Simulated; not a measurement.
IrO2:
Space group P4₂/mnm (No. 136); a = b = 4.487 Å, c = 3.162 Å, α = β = γ = 90.00°

```tsv
atom	site	symmetry	x	y	z
Ir	2a	m.mm	0.0000	0.0000	0.0000
O	4f	m.2m	0.3087	0.3087	0.0000
```

Relaxed at zero pressure with r²SCAN (plane waves, PAW).

Problem. The volume is lowered by 6 % and shape and atoms relax at that volume. What pressure results, and how do the axes share the change?

Solution. 20.8 GPa; a -2.5 %, b -2.5 %, c -1.1 %; the energy rises by 39 meV/atom.

Problem. Give the new structure.

Solution. 
Space group P4₂/mnm (No. 136); a = b = 4.373 Å, c = 3.129 Å, α = β = γ = 90.00°

```tsv
atom	site	symmetry	x	y	z
Ir	2a	m.mm	0.0000	0.0000	0.0000
O	4f	m.2m	0.3095	0.3095	0.0000
```

The phase is kept; no other phase was compared at this pressure.

Space group P4_2/mnm (rutile). The cell was relaxed with r²SCAN under the symmetry of its start; of distortions, only those at the zone centre were tested. The run is not spin-polarised. The volume moved by -15 % from the start of the relaxation. Scalar-relativistic: spin–orbit coupling is off unless named, which matters more the heavier the elements.

Potentials: the later of the program's two PAW sets.
